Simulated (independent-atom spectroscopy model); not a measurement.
Simulated: angle-resolved photoelectron peak ratio of a uniform film on a substrate, with effective attenuation lengths from TPP-2M inelastic mean free paths (nominal band gaps) corrected for elastic scattering by the single-scattering albedo, Dirac-Hartree-Slater cross sections, magic-angle geometry in the dipole approximation. Angles are from the surface normal. Film WS₂ (6.65 g/cm³) on Al₂O₃ (3.95 g/cm³), photon energy 5414.7 eV, peaks W 3d5/2 (film) and Al 1s (substrate).

Attenuation lengths: 4.70 nm for the film peak in the film, 4.99 nm for the substrate peak in the film and 6.94 nm in the substrate.

Problem. The model is R = R∞·[1 − exp(−d/(L_f cos θ))]/exp(−d/(L_s cos θ)), with L_f and L_s the lengths of the film and substrate peaks in the film, and R∞ = 1.148 the ratio of the two bulk signals. How thick is the film?

| emission angle (°) | film/substrate ratio |
| --- | --- |
| 0 | 0.163 |
| 10 | 0.166 |
| 20 | 0.174 |
| 30 | 0.190 |
| 40 | 0.217 |
| 45 | 0.237 |
| 50 | 0.263 |
| 55 | 0.298 |

Solution. d = 0.63 nm. At normal emission 1 − exp(−d/L_f) = 0.125 and exp(−d/L_s) = 0.881, which gives R ≈ 0.163.
